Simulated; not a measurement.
CdTe (wurtzite): a one-shot G0W0 calculation in a PAW code (G0W0@PBE with 618 empty bands, a screening cutoff of 150 eV and a 6×6×2 mesh). The cell was relaxed with r2SCAN and then strained, so it isn't that functional's minimum.

```yaml
crystal:
  lattice:
    - [4.8194727241, 0.0, 0.0]
    - [-2.409736362, 4.1737858119, 0.0]
    - [0.0, 0.0, 7.3700169186]
  atoms:
    - { symbol: Cd, position: [0.3333333333, 0.6666666667, -0.0063353837] }
    - { symbol: Cd, position: [0.6666666667, 0.3333333333, 0.4936646163] }
    - { symbol: Te, position: [0.3333333333, 0.6666666667, 0.3813353837] }
    - { symbol: Te, position: [0.6666666667, 0.3333333333, 0.8813353837] }
kpoints:
  mp_grid: { grid: [6, 6, 2] }
hamiltonian:
  xc: pbe
scf:
  occupations: { method: fixed }
gw:
  n_empty_bands: 618
  ecut_chi: 150
  qp_bands: [v2, c2]
  qp_kpoints: band_edges
  screening: { model: contour_deformation }
```

Some lines of the output have been replaced by numbered gaps.
```
Functional definition: PBE
Crystal: 4 atoms, lattice volume = 148.251 Å³
Basis set: ecut = 420 eV, 2905 PW (Γ)
Bands: 44, of which v1, the nominal top of the filled ones, is band 36 counted from 1 (35 counted from 0)
Symmetry: 12 space group operations
Space group: P63mc (ITA 186)
k-points: 14 of 72
Free energy (F): -30470.596176 eV
Fermi energy:    6.407858 eV
--- Per-component energies (eV) ---
  E_band       = -1647.405816
  E_kinetic    = 1368.367410
  E_local      = -11239.354485
  E_nonlocal   = -553.371222
  E_hartree    = 5634.208107
  E_xc         = -600.399646
  E_vxc        = -649.255913
  E_paw        = -17492.300981
  E_vpaw       = -1842.212199
  E_ewald      = -7587.745032
--- G₀W₀: contour deformation, 8 samples at zero and on the imaginary axis and 1 off it, 72 q-points, 618 empty bands' worth ---
    ik  band        ε_KS         Σx   Σc(E_QP)       V_xc       Z   E_QP_lin       E_QP  E_QP is
     0    35      6.2453   -17.0088     1.2587   -15.2204  0.7116     5.6730     5.7156  root ?
     0    36      6.4079   -16.9753     1.3209   -15.1188  0.7101     5.8279     5.8722  root
     0    37      6.8843    -9.7744    -3.3753   -13.1216  0.7390     6.8562     6.8561  root
     0    38      7.4169    -8.3347    -3.4869   -11.7964  0.7349     7.3917     7.3917  root
     1    35      5.8301   -16.6004     1.4573   -14.5845  0.7075     5.2213     5.2715  root
     1    36      5.8301   -16.6004     1.4573   -14.5845  0.7075     5.2213     5.2715  root
     1    37      8.0062    -8.8620    -3.5789   -12.4358  0.7306     8.0011     8.0011  root
     1    38      8.0062    -8.8620    -3.5789   -12.4358  0.7306     8.0011     8.0011  root
     2    35      6.0864   -16.7932     1.3393   -14.9117  0.7096     5.4987     5.5442  root
     2    36      6.1944   -16.7298     1.4516   -14.7210  0.7075     5.5878     5.6372  root
     2    37      8.0942   -10.2881    -3.4402   -13.7139  0.7275     8.0799     8.0799  root
     2    38      8.3205    -8.8847    -3.6231   -12.5027  0.7263     8.3154     8.3154  root
     3    35      5.6026   -16.2659     1.5393   -14.1577  0.7039     4.9809     5.0337  root
     3    36      5.6026   -16.2659     1.5393   -14.1577  0.7039     4.9809     5.0337  root
     3    37      8.7313    -9.1437    -3.8252   -13.0099  0.7221     8.7723     8.7722  root
     3    38      8.7313    -9.1437    -3.8252   -13.0099  0.7221     8.7723     8.7722  root
     4    35      5.6117   -16.0125     1.6312   -13.8006  0.7019     4.9740     5.0310  root
     4    36      5.7722   -16.3906     1.4975   -14.3307  0.7051     5.1584     5.2098  root
     4    37      8.5968    -7.7784    -3.6975   -11.4574  0.7289     8.5783     8.5783  root
     4    38      8.8908    -8.8771    -3.8477   -12.7575  0.7240     8.9235     8.9234  root
     5    35      5.2502   -15.7975     1.7573   -13.4534  0.6955     4.6043     4.6634  root
     5    36      5.2502   -15.7975     1.7573   -13.4534  0.6955     4.6043     4.6634  root
     5    37  [1]
     5    38      8.8295    -7.9934    -3.7920   -11.7849  0.7280     8.8289     8.8289  root
     6    35      5.1883   -15.6075     1.7960   -13.2150  0.6957     4.5293     4.5918  root ?
     6    36      5.6242   -16.2084     1.5649   -14.0726  0.7028     4.9998     5.0533  root
     6    37      8.5435    -7.3082    -3.6225   -10.8781  0.7323     8.4912     8.4909  root
     6    38  [2]
     7    35  [3]
     7    36      5.3125   -15.9106     1.7508   -13.5729  0.6962     4.6667     4.7257  root
     7    37      8.6752    -7.8568    -3.7166   -11.5518  0.7313     8.6536     8.6535  root
     7    38      8.6752    -7.8568    -3.7166   -11.5518  0.7313     8.6536     8.6535  root
    11    35  [4]
    11    36      5.4533   -16.0226     1.7036   -13.7348  0.6984     4.8105     4.8691  root
    11    37      9.2043    -8.3678    -3.9475   -12.3543  0.7226     9.2432     9.2431  root
    11    38      9.2043    -8.3678    -3.9475   -12.3543  0.7226     9.2432     9.2431  root
  […]
```

The points are ik 0 = (0, 0, 0) (Γ), ik 1 = (0, 0, -1/2) (A), ik 2 = (0, 1/6, 0), ik 3 = (0, 1/6, -1/2), ik 4 = (0, 1/3, 0), ik 5 = (0, 1/3, -1/2), ik 6 = (0, -1/2, 0) (M), ik 7 = (0, -1/2, -1/2) (L), ik 11 = (1/6, 1/3, -1/2), ik 13 = (1/3, 1/3, -1/2) (H); band 36 is the last filled one.

Problem. Fill in the blanks. They hold quasiparticle rows.

Solution.
```
[1]
     5    37      8.8295    -7.9934    -3.7920   -11.7849  0.7280     8.8289     8.8289  root
[2]
     6    38      8.9748    -8.5323    -3.8837   -12.4558  0.7246     9.0148     9.0147  root
[3]
     7    35      5.3125   -15.9106     1.7508   -13.5729  0.6962     4.6667     4.7257  root
[4]
    11    35      5.4533   -16.0226     1.7036   -13.7348  0.6984     4.8105     4.8691  root
```

The quasiparticle gap on this mesh is 0.98 eV (direct at Γ), against 0.48 eV from PBE: +0.50 eV. Renormalisation factors Z lie between 0.70 and 0.74. G0W0 here is at a finite number of bands, screening cutoff and k mesh, not at the basis limit.

Problem. What wall time did it need on 1 × NVIDIA H100 80GB HBM3 with 2 threads of AMD EPYC 7R13 Processor (Zen 3), on a shared host, load about 0.6 per core, and how much host memory at the peak?

Solution. About 44 s, with a peak of 2.6 GiB.

Values at 0 K without nuclear motion; spin polarisation is off, and the phase may be a hypothetical one.

Spin-orbit coupling is left out, which matters wherever the heavy atoms make up the band edges.

For so narrow a gap this mesh doesn't settle the screening, and the bands and cutoff are finite.

With a shallow d shell on the cation, G0W0 converges slowly in bands and cutoff, so these values are in doubt.
